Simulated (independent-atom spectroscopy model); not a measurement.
Simulated for a thin foil from relativistic binary-encounter-Bethe cross sections with tabulated yields, Coster-Kronig feeding and branching; no absorption or detector response. Only a fixed set of main lines is modelled (Kα, Kβ; from Sc Lℓ, Lη, Lα, Lβ1-4,6,15, Lγ1-3; from Gd Mα and Mβ, which are rough), and Siegbahn partners within 80 eV are merged at their weighted mean. Lines under 0.5 % are left out. Conditions: 80 keV beam, spectrum up to 20 keV.

Problem. Which composition gives this spectrum?

```csv
energy (keV),relative intensity
0.395,5.7
0.401,2.0
0.452,14.0
0.458,5.2
0.529,1.9
1.740,100.0
1.836,2.8
4.509,55.2
4.932,7.2
```

In this model the signal per atom, relative to the largest, is 1.00 for the peak at 4.509, 0.905 for the peak at 1.740.

A. Ti₃Si
B. Ti₅Si
C. Ti₅Si₃
D. TiSi₂

Solution. D. Assignments: 0.395 Ti Lℓ, 0.401 Ti Lη, 0.452 Ti Lα1,2, 0.458 Ti Lβ1, 0.529 Ti Lβ3,4, 1.740 Si Kα1,2, 1.836 Si Kβ1,3, 4.509 Ti Kα1,2, 4.932 Ti Kβ1,3. Intensity over signal per atom gives Ti 55.2/1.00 ≈ 55, Si 100.0/0.905 ≈ 110, in the ratio 1 : 2.
